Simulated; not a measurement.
## What DFT gives for SiP2C

```yaml
crystal:
  lattice:
    - [0.06767, 5.57664, -0.04994]
    - [5.56032, 0.06767, -0.00811]
    - [2.82115, 2.86621, -4.96932]
  atoms:
    - { symbol: P, position: [0.43689, 0.42036, 0.65967] }
    - { symbol: P, position: [0.64203, 0.08340, 0.24316] }
    - { symbol: P, position: [0.87026, 0.90779, 0.73704] }
    - { symbol: P, position: [0.17898, 0.59855, 0.25689] }
    - { symbol: C, position: [0.53542, 0.52669, 0.96365] }
    - { symbol: C, position: [0.26494, 0.74995, 0.48856] }
    - { symbol: Si, position: [0.98939, 0.99184, 0.99098] }
    - { symbol: Si, position: [0.78818, 0.23476, 0.50930] }
```

Single point with r2SCAN, no spin polarisation. Cutoff 500 eV, PAW datasets, 4×4×4 (shifted by 0.5, 0.5, 0.5 steps) k mesh, gaussian filling (width 0.2104 eV).

Task: Which atom feels the largest force, and which way?

Result: The largest is on P3: 5.87 eV/Å, components (-4.37, 2.12, -3.29). It makes 166° with the line to a nearest neighbour, Si8 at 1.96 Å, pointing away from it.

Task: What does the stress say?

Result: The pressure is -9.3 GPa (compression positive), so with the atoms held at these fractions the cell would first shrink; the forces are large, so a full relaxation may end otherwise. The principal stresses -19.2, -7.3, -1.3 GPa differ, so its shape would change too.

Task: What is the formation energy?

Result: 1.30 eV an atom against the elements' usual phases (free molecules for gases, crystals otherwise, with no correction for O₂ or N₂), so at this geometry it isn't bound against them. Relaxing would lower it.

Task: Metal or insulator?

Result: It is a metal, with about 2.1 states/eV a cell as the mean within 0.25 eV of the Fermi level, mostly P p (38 %), C p (19 %) and Si p (16 %).

Origin: a known structure type with other elements, at an estimated volume, so it need not be a known compound. Caveats: the k mesh is coarse if the cell is a metal; atoms or cell far from equilibrium; wide smearing.

The run behind this (8 atoms in its input) took 17 s of wall time on one thread (processor not recorded). The program was a development build.
